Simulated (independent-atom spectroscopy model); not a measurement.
Photoelectron survey of GdBi₂BrO₄

Material: GdBi₂BrO₄, density 8.579 g/cm³ (from a cell in the Crystallography Open Database). Simulated survey. Each area is atoms × Dirac-Hartree-Slater cross section × dipole angular factor (unpolarised light) × TPP-2M mean free path, with flat transmission and tabulated elemental binding energies, so there are no chemical shifts. The TPP-2M gap parameter is set to 0, which shortens the paths if the solid is an insulator. Listed are full shells bound by more than 14 eV, with kinetic energy above 150 eV and area above 1 % of the strongest (a doublet is listed only if both partners pass the cuts on binding and kinetic energy, and then whole if its stronger partner passes 1 %); Auger lines and the 2s levels of N, O and F are left out, and shallow levels are bands in real solids.

Conditions: photon energy 1486.7 eV, 60° between source and analyser.

| binding energy (eV) | assignment | relative intensity |
| --- | --- | --- |
| 20.0 | Gd 5p | 3.4 |
| 23.8 | Bi 5d5/2 | 14.0 |
| 26.9 | Bi 5d3/2 | 9.8 |
| 36.0 | Gd 5s | 1.2 |
| 69.0 | Br 3d5/2 | 6.4 |
| 70.0 | Br 3d3/2 | 4.4 |
| 92.6 | Bi 5p3/2 | 11.0 |
| 119.0 | Bi 5p1/2 | 4.2 |
| 142.6 | Gd 4d | 38.5 |
| 157.0 | Bi 4f7/2 | 100.0 |
| 159.3 | Bi 5s | 4.3 |
| 162.3 | Bi 4f5/2 | 78.3 |
| 182.0 | Br 3p3/2 | 12.3 |
| 189.0 | Br 3p1/2 | 6.3 |
| 257.0 | Br 3s | 5.6 |
| 271.0 | Gd 4p3/2 | 13.6 |
| 286.0 | Gd 4p1/2 | 6.1 |
| 378.6 | Gd 4s | 5.1 |
| 440.1 | Bi 4d5/2 | 82.5 |
| 464.0 | Bi 4d3/2 | 54.5 |
| 532.0 | O 1s | 34.9 |
| 678.8 | Bi 4p3/2 | 33.5 |
| 805.2 | Bi 4p1/2 | 9.5 |
| 939.0 | Bi 4s | 8.0 |
| 1189.6 | Gd 3d5/2 | 57.4 |
| 1221.9 | Gd 3d3/2 | 36.9 |

Problem. How do the shares of the listed intensity compare with the atomic fractions?

Solution. Bi: 63.8 % of the intensity, 25.0 % of the atoms; Gd: 25.3 % of the intensity, 12.5 % of the atoms; Br: 5.5 % of the intensity, 12.5 % of the atoms; O: 5.4 % of the intensity, 50.0 % of the atoms. Subshell cross sections and mean free paths differ from peak to peak.
